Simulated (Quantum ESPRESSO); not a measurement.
```
CELL_PARAMETERS angstrom
      4.22721     0.00000     0.00000
      0.00000     4.22721     0.00000
      0.00000     0.00000     4.68777
ATOMIC_POSITIONS crystal
  C  0.50000 0.50000 0.50000
  C  0.00000 0.00000 0.00000
  O  0.30483 0.69517 0.50000
  O  0.69517 0.30483 0.50000
  O  0.80483 0.80483 0.00000
  O  0.19517 0.19517 0.00000
```
The cell comes from the Materials Project (a computed structure). It is CO2 in P4₂/mnm; whether this form has been observed was not checked. Stability against distortions was not tested. Forces on the atoms reach 0.10 eV/Å at this level.

A lattice sum over point charges, one formal value an element (C +4, O -2), with no Sternheimer factor, costs far less than a self-consistent run. Taken along the main axis of each site's self-consistent tensor, it gives:

| site | V along that axis, point charges (a.u.) |
|---|---|
| C (atoms 1, 2) | -0.716 |
| O (atoms 3, 4, 5, 6) | 0.715 |

### Question
How do the values of the PAW reconstruction of the field gradient on a scalar-relativistic PBE ground state (a modified build of Quantum ESPRESSO, JTH datasets) compare?

### Answer
| site | Vzz, PAW (a.u.) | PAW over point charges |
|---|---|---|
| C | -0.514 | 0.7 |
| O | 0.724 | 1.0 |
  Cores are frozen. Against all-electron runs on small test molecules, this scheme's |Vzz| missed by +9 % on C, −2 to +6 % on O.
